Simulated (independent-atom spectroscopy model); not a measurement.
## X-ray reflectivity of Zr / Al₂O₃

Model calculation of the specular X-ray reflectivity by Parratt recursion with Névot-Croce roughness and Henke factors; no beam divergence or background; θ is the grazing angle of incidence, not 2θ. Photon energy 8047.8 eV; layers from the top.

```tsv
layer	density (g/cm³)	thickness (nm)	roughness of its top (nm)
Zr	5.72	7.65	0.39
Al₂O₃	3.95	substrate	0.91
```

(θ (°), log₁₀ R): (0.100, -0.02), (0.150, -0.03), (0.200, -0.04), (0.250, -0.06), (0.300, -0.35), (0.350, -0.72), (0.400, -1.02), (0.450, -1.32), (0.500, -1.63), (0.550, -1.95), (0.600, -2.26), (0.650, -2.51), (0.700, -2.65), (0.750, -2.72), (0.800, -2.77), (0.850, -2.83), (0.900, -2.92), (0.950, -3.03), (1.000, -3.16), (1.050, -3.31), (1.100, -3.46), (1.150, -3.60), (1.200, -3.71), (1.250, -3.79), (1.300, -3.84), (1.350, -3.89), (1.400, -3.95), (1.450, -4.01), (1.500, -4.09), (1.550, -4.18), (1.600, -4.28), (1.650, -4.37), (1.700, -4.46), (1.750, -4.54), (1.800, -4.61), (1.850, -4.68), (1.900, -4.74), (1.950, -4.80), (2.000, -4.87), (2.050, -4.94)

The reflectivity stays below one half from 0.3° on. Away from its ends the grid shows no minima deeper than 0.02 in log₁₀ R, and log₁₀ R is -4.9 at 2.05°.
